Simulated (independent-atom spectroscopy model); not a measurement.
Calculated: angle-resolved photoelectron peak ratio of a uniform film on a substrate, with effective attenuation lengths from TPP-2M inelastic mean free paths (nominal band gaps) corrected for elastic scattering by the single-scattering albedo, Dirac-Hartree-Slater cross sections, magic-angle geometry in the dipole approximation. Angles are from the surface normal. Film MoS₂ (4.95 g/cm³) on GaAs (5.32 g/cm³), photon energy 1253.6 eV, peaks Mo 3d5/2 (film) and As 3p3/2 (substrate).

Attenuation lengths: 1.69 nm for the film peak in the film, 1.81 nm for the substrate peak in the film and 1.98 nm in the substrate.

Q: The model is R = R∞·[1 − exp(−d/(L_f cos θ))]/exp(−d/(L_s cos θ)), with L_f and L_s the lengths of the film and substrate peaks in the film, and R∞ = 1.689 the ratio of the two bulk signals. How thick is the film?

| emission angle (°) | film/substrate ratio |
| --- | --- |
| 0 | 28.6 |
| 10 | 30.0 |
| 20 | 34.7 |
| 30 | 45.5 |
| 40 | 70.9 |
| 45 | 97.5 |
| 50 | 147 |
| 55 | 253 |

A: d = 5.2 nm. At normal emission 1 − exp(−d/L_f) = 0.954 and exp(−d/L_s) = 0.0563, which gives R ≈ 28.6.
